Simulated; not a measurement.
The relaxed structure here is a generated cell of GaP: the first start was made by placing the elements on the sites of a structure type, and the end was not matched to a known phase here, so it may be hypothetical. Known forms of GaP include space group No. 216.

A relaxed structure of GaP. Space group Amm2 (No. 38). All values below come from r2SCAN (plane waves to 500 eV, PAW, scalar-relativistic).

Space group Amm2 (No. 38); a = 3.641 Å, b = 10.387 Å, c = 6.232 Å, α = β = γ = 90.00°

```json
[
 {"atom": "Ga", "site": "4e", "symmetry": "m..", "x": "0.5000", "y": "0.1440", "z": "0.1780"},
 {"atom": "Ga", "site": "2a", "symmetry": "mm2", "x": "0.0000", "y": "0.0000", "z": "0.6906"},
 {"atom": "P", "site": "4e", "symmetry": "m..", "x": "0.5000", "y": "0.3541", "z": "0.3034"},
 {"atom": "P", "site": "2a", "symmetry": "mm2", "x": "0.0000", "y": "0.0000", "z": "0.3066"}
]
```
(The calculation used a cell of 6 atoms; values per cell refer to that cell.)

| Item | Value |
|---|---|
| Volume per atom | 19.64 Å³ |
| Density | 4.26 g/cm³ |
| Band gap | zero (metallic) |
| Density of states at the Fermi level | about 0.17 states/eV/atom (0.05 eV Fermi–Dirac broadening, 13×9×9 k-mesh) |
| Shortest distances | Ga–P 2.32 Å; Ga–Ga 2.99 Å; P–P 3.03 Å |
| k-mesh | 13×9×9 |

Band energies at high-symmetry points (eV from the Fermi level; labels of this space group; no spin-orbit coupling), from −5 eV up to 3.3 eV:

```
point                                                 energies
-----  -------------------------------------------------------
Γ                 -4.68 -2.93 -0.96 -0.84 -0.75 0.36 1.01 1.52
Y           -2.77 -2.57 -2.35 -2.30 -1.27 -0.60 0.13 2.38 2.76
F0     -2.61 -2.22 -2.13 -1.94 -1.70 -0.39 0.49 1.33 2.34 3.10
Δ0     -2.61 -2.22 -2.13 -1.94 -1.70 -0.39 0.49 1.33 2.34 3.10
Z                 -4.21 -3.95 -3.53 -3.48 -2.61 0.19 1.71 1.94
B0     -4.37 -4.32 -3.97 -2.95 -2.72 -1.19 0.71 1.18 2.83 3.24
G0     -4.37 -4.32 -3.97 -2.95 -2.72 -1.19 0.71 1.18 2.83 3.24
T            -4.04 -3.77 -3.19 -2.19 -2.05 0.91 1.83 2.16 3.08
```

No spin polarisation in the result.

It was reached from a disturbed copy of a R3m (No. 160) cell (AFLOW prototype AB_hR6_160_b_b (B13, as in NiS)), against which it lies -0.24 eV/atom.
